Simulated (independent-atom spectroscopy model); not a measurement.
# HfO₂: X-ray fluorescence

Material: HfO₂, density 9.68 g/cm³ (nominal value). Calculated with the Sherman equation for a thick sample under monochromatic light: primary fluorescence only, ideal detector. Only a fixed set of main lines is modelled (Kα, Kβ; from Sc Lℓ, Lη, Lα, Lβ1-4,6,15, Lγ1-3; from Gd Mα and Mβ, which are rough), and Siegbahn partners within 80 eV are merged at their weighted mean. Lines under 1 keV or 0.3 % are left out.

Conditions: 15 keV photons, incidence 90°, take-off 30° from the surface.

```
energy (keV)  assignment  relative intensity  depth (μm)
       1.645    Hf Mα1,2                 2.7        0.40
       1.699       Hf Mβ                0.46        0.22
       6.960       Hf Lℓ                 3.6         2.1
       7.893    Hf Lα1,2               100.0         2.7
       8.139       Hf Lη                 1.7         2.8
       8.905      Hf Lβ4                11.5         3.3
       9.023      Hf Lβ6                 1.4         3.3
       9.023      Hf Lβ1                78.4         3.3
       9.163      Hf Lβ3                15.5         3.4
       9.346   Hf Lβ2,15                23.1         3.5
      10.516      Hf Lγ1                 9.7         2.3
      10.866    Hf Lγ2,3                 3.9         1.9
```

The depth is the 1/e sampling depth of each line in this geometry.

No peak is listed for O: its lines are not excited, lie outside the range or fall under the cut.
